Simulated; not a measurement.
Bi2Te3:
```
Bi2Te3
1.0
    2.20079     1.27063    10.53413
   -2.20079     1.27063    10.53413
    0.00000    -2.54125    10.53413
Bi Te
2 3
Direct
  0.60200   0.60200   0.60200
  0.39800   0.39800   0.39800
  0.78545   0.78545   0.78545
  0.21455   0.21455   0.21455
  0.00000   0.00000   0.00000
```

r²SCAN+D4 (plane waves, PAW) gives a gap of 0.74 eV without spin–orbit coupling, maximum at Γ, minimum at Γ.

Question: What happens when spin–orbit coupling is switched on?

Answer: About 0.12 eV is left on the mesh and path.

Space group R-3m. The r²SCAN+D4 relaxation kept the symmetry of its start.

Potentials: the earlier of the program's two PAW sets. The files were generated under PBE; for other functionals the program regenerates the frozen cores, and for LDA and PBEsol the local potential too.
